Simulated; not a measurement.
Si2H2O3 in space group R-3 (No. 148; Pearson symbol hR28) under volume change, LDA in a plane-wave PAW code, shape and atoms relaxed at each volume.

| V (Å³/atom) | E − E(relaxed) (meV/atom) | P (GPa) | gap on the k-mesh (eV) |
|---|---|---|---|
| 10.409 | 6.4 | 2.32 | 5.88 |
| 10.752 | 2.5 | 1.30 | 5.92 |
| 11.096 | ___ | ___ | ___ |
| 11.439 | 0.0 | 0.00 | 6.00 |
| 11.782 | 0.5 | -0.39 | 6.04 |
| 12.125 | ___ | ___ | ___ |
| 12.468 | 3.2 | -0.83 | 6.12 |

Question: Fill in the missing entries.

Answer: 
- 12.125, E − E(relaxed) (meV/atom): 1.6
- 12.125, P (GPa): -0.66
- 12.125, gap on the k-mesh (eV): 6.08
- 11.096, E − E(relaxed) (meV/atom): 0.6
- 11.096, P (GPa): 0.54
- 11.096, gap on the k-mesh (eV): 5.96

Question: What does a third-order Birch–Murnaghan fit give for V₀, B₀ and B′?

Answer: V₀ = 11.43 Å³/atom, B₀ = 15.6 GPa, B′ = 10.5.

Question: How does the gap respond to pressure near equilibrium?

Answer: dE_g/d ln V ≈ 1.3 eV, so dE_g/dP = −(dE_g/d ln V)/B₀ ≈ -83 meV/GPa (for the gap sampled on this mesh).

The workflow started from a Materials Project entry (that database holds measured and hypothetical structures alike); the Crystallography Open Database files this formula in space group No. 148, but the cells were not matched. Its standing as an ambient phase is unchecked. Symmetry was held in the LDA relaxation; whether a distortion lowers the energy is not shown. A crystal of weakly bound molecules computed without a dispersion correction: the cell and the soft elastic constants depend strongly on that.

Potentials: the later of the program's two PAW sets.
